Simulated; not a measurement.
**TiAl: a jump of In**

Level of theory: DFT PBE, scalar-relativistic, plane waves, PAW. Run with 420 eV cutoff, 4×4×4 k-mesh, shifted by half a step, Gaussian smearing of 0.10 eV, no spin polarisation.

Host crystal, relaxed:

```
Ti Al
1.0
     2.82164    0.00000    0.00000
     0.00000    2.82164    0.00000
     0.00000    0.00000    4.07827
Ti Al
1 1
Direct
  0.50000 0.50000 0.50000
  0.00000 0.00000 0.00000
```

In a supercell of 16 host sites, In trades places with a neighbouring Al vacancy, moving 2.69 Å between the relaxed ends. Climbing-image nudged elastic band at fixed cell with images 0 (start) to 6 (end), the path measured over all atoms, converged to 0.05 eV/Å; the order of the saddle wasn't checked, and the small cell leaves errors of about a tenth of an eV.

Supercell rows in host cell vectors: 0 2 -1; -2 0 1; 2 0 1. In was set at (0.000, 0.000, 0.000) of the host cell.

At the relaxed start In has 2 Al at 2.84 Å, 4 Ti at 2.87 Å, 1 Al at 2.90 Å, 4 Ti at 2.95 Å.

(1) How high is the barrier, and where does the atom pass?

## Answers

(1) 0.95 eV at image 3, where In has 4 Ti at 2.74 Å, 4 Al at 3.03 Å.

Cost: 1 run of about 32 core-minutes, on Arm Neoverse V1 (shared hosts).